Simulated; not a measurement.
Input:

LuIr2:
Space group Fd-3m, origin choice 1 (No. 227); a = b = c = 7.515 Å, α = β = γ = 90.00°

```json
[
 {"atom": "Lu", "site": "8b", "symmetry": "-43m", "x": "0.5000", "y": "0.5000", "z": "0.5000"},
 {"atom": "Ir", "site": "16c", "symmetry": ".-3m", "x": "0.1250", "y": "0.1250", "z": "0.1250"}
]
```
(The calculation used a cell of 6 atoms; values per cell refer to that cell.)

This is the PBE-relaxed structure.

Task: All from PBE (plane waves, PAW), unless another level is named. Estimate the density of states at the Fermi level.

Result: 0.51 states/eV per atom (mean over ±0.08 eV).

Task: Give the formation energy from the elements (no fitted shifts).

Result: -0.79 eV/atom.

The first step of the workflow began from a Materials Project structure, measured or hypothetical; the Crystallography Open Database files this formula in space group No. 227, but the cells were not matched. Its standing as an ambient phase is unchecked. Symmetry was held in the PBE relaxation; whether a distortion lowers the energy is not shown. The run is not spin-polarised. The references are the lowest solids computed at this level, not always the standard phases. Scalar-relativistic: spin–orbit coupling is off unless named, which matters more the heavier the elements.

Potentials: the later of the program's two PAW sets.
